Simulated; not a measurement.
A decomposition energy, worked out: Sn3Ru

All numbers below come from DFT PBE, scalar-relativistic, plane waves, PAW. Settings: cutoff 420 eV, Γ-centred meshes spaced at most about 0.3 Å⁻¹, and about 0.25 Å⁻¹ or finer for metals (2π included), Gaussian smearing. No spin polarisation.

The zero of energy is the elements' standard structures at the same level; no fitted shifts are applied. The references include grey tin.

These are static total energies at zero pressure.

A trial structure of Sn3Ru (reached from: Ho3In type (Pm-3m); relaxed: space group Pm-3m (No. 221), a = 4.441 Å) has a formation energy of 0.447 eV/atom. At its composition the lowest mixture among the elements and 4 reference phases computed alike (others may be missing) consists of these:

```
         phase             source  ΔE_f (eV/atom)
    Sn (solid)            element           0.000
Sn7Ru3 (Im-3m)  Materials Project          -0.181
```

Question: Write the balanced decomposition and find its energy per atom, per formula unit and per mole of formula units.

Answer: Balancing Sn and Ru gives 3 Sn3Ru → 2 Sn + Sn7Ru3. The left side holds 12 atoms, and the products take 2/12 (Sn) and 10/12 (Sn7Ru3) of them. The mixture therefore lies at 2/12 × (0.000) + 10/12 × (-0.181) = -0.151 eV/atom. The reaction energy is -0.151 − (0.447) = -0.598 eV/atom. Times 4 atoms that is -2.392 eV per Sn3Ru, and times 96.485 it is -231 kJ per mole of Sn3Ru. Decomposition is downhill, so the trial structure is unstable against this mixture.
